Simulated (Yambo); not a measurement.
```xyz
6
Lattice="3.1564 0.0000 0.0000 -1.5782 2.7335 0.0000 0.0000 0.0000 28.2000" Properties=species:S:1:pos:R:3 pbc="T T T"
S      0.0000     1.8223    -4.6163
S      0.0000     1.8223    -1.4649
S      1.5782     0.9112     1.4649
S      1.5782     0.9112     4.6163
W      1.5782     0.9112    -3.0397
W      0.0000     1.8223     3.0397
```

Two neighbouring layers were cut from Materials Project entry mp-224 and relaxed with PBE+D3(BJ) in a cell 28.2 Å high, with the Coulomb interaction truncated along z.

**Question.** Where are the main features of Im α from RPA with local fields on PBE bands (Yambo; 18×18×1 mesh, 71 bands, 2 Ry local-field block, 0.2 eV broadening; field along x)?

**Answer.** Peaks at 3.2 eV (18), 11.4 eV (3.8), heights in brackets (Å). α is the in-plane polarisability per area of the layer, a length; absorbance is 4πω Im α/c. Structure narrower than a few tenths of an eV can come from the finite k mesh. Convergence of the RPA response with its 18×18×1 mesh was not tested. No excitonic effects at this level. Spin-orbit coupling is left out, which matters for elements this heavy: edges can move by tenths of an eV.
